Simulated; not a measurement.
Here is the system:

Li$_{3}$Sb:
```xyz
4
Lattice="0.0000 3.2725 3.2725 3.2725 0.0000 3.2725 3.2725 3.2725 0.0000" Properties=species:S:1:pos:R:3 pbc="T T T"
Li     3.2725     3.2725     3.2725
Li     4.9087     4.9087     4.9087
Li     1.6362     1.6362     1.6362
Sb     0.0000     0.0000     0.0000
```

This is the r²SCAN-relaxed structure.

### Question
All from DFT-r²SCAN with PAW potentials, unless another level is named. Predict the electron effective mass with spin–orbit coupling.

### Answer
0.27, 0.27, 0.75 mₑ (principal values).

### Question
Predict the band gap.

### Answer
1.10 eV (indirect).

### Question
And the weight of the conduction-edge state by species (Voronoi cells)?

### Answer
Li 82 %, Sb 18 %.

### Question
What about the valence-band maximum?

### Answer
on the K–Γ line, 83 % of the way from K.

Space group Fm-3m. The first step of the workflow began from a Materials Project structure, measured or hypothetical; the Crystallography Open Database files this formula in space group No. 225, but the cells were not matched. Its standing as an ambient phase is unchecked. The cell was relaxed with r²SCAN under the symmetry of its start; its stability against distortions is not shown here. Scalar-relativistic: spin–orbit coupling is off unless named, which matters more the heavier the elements.

Potentials: the later of the program's two PAW sets.
